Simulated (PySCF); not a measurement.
A molecule has these computed properties:

```
Property                                                                                                Value
--------------------------------------------------------------------------------------------------  ---------
mean static polarisability (r2SCAN/def2-TZVPD, PySCF; gas phase, geometry B3LYP-D3(BJ)/def2-TZVPD)  262 bohr³
dipole moment (r2SCAN/def2-TZVPD, PySCF; gas phase, geometry B3LYP-D3(BJ)/def2-TZVPD)                  3.16 D
dipole moment (ωB97X/def2-TZVPD, PySCF; gas phase, geometry B3LYP-D3(BJ)/def2-TZVPD)                   2.77 D
mean static polarisability (ωB97X/def2-TZVPD, PySCF; gas phase, geometry B3LYP-D3(BJ)/def2-TZVPD)   326 bohr³
mean static polarisability (PBE/def2-TZVPD, PySCF; gas phase, geometry B3LYP-D3(BJ)/def2-TZVPD)     262 bohr³
dipole moment (PBE/def2-TZVPD, PySCF; gas phase, geometry B3LYP-D3(BJ)/def2-TZVPD)                     3.19 D
```

Q: Which substance is it?
A) BaCl+ (SMILES [Cl][Ba+])
B) BaF (SMILES [F][Ba], multiplicity 2)
C) BaO (SMILES [O]=[Ba])
D) BrClFGa (SMILES [F][Ga]([Cl])[Br])

A: B, BaF (SMILES [F][Ba], multiplicity 2). The others differ: BrClFGa (SMILES [F][Ga]([Cl])[Br]) has mean static polarisability 65.5 bohr³ (PBE/def2-TZVPD, PySCF; gas phase, geometry B3LYP-D3(BJ)/def2-SVP) and dipole moment 1.07 D (PBE/def2-TZVPD, PySCF; gas phase, geometry B3LYP-D3(BJ)/def2-SVP); BaO (SMILES [O]=[Ba]) has mean static polarisability 53.8 bohr³ (r2SCAN/def2-TZVPD, PySCF; gas phase, geometry r2SCAN-D4/def2-TZVPD) and mean static polarisability 55.9 bohr³ (PBE/def2-TZVPD, PySCF; gas phase, geometry r2SCAN-D4/def2-TZVPD); BaCl+ (SMILES [Cl][Ba+]) has mean static polarisability 37.5 bohr³ (ωB97X/def2-TZVPD, PySCF) and mean static polarisability 39.5 bohr³ (r2SCAN/def2-TZVPD, PySCF).
